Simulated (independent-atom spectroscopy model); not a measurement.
## La₂FeNiO₆: ion backscattering

Material: La₂FeNiO₆, density 6.664 g/cm³ (from a DFT-relaxed cell). Simulated ion backscattering from a thin film (Rutherford cross sections with L'Ecuyer screening, mean atomic weights, no energy loss or resonances); ideal resolution, and atoms about as light as the ion give no peak.

Conditions: 3 MeV ⁷Li ions, scattering angle 170°.

```csv
energy (keV),assignment,relative intensity,kinematic factor,cross section (b/sr)
463,O,3.9,0.1544,0.0552
1817,Fe,10.2,0.6057,0.858
1862,Ni,11.9,0.6208,0.998
2455,La,100.0,0.8182,4.21
```
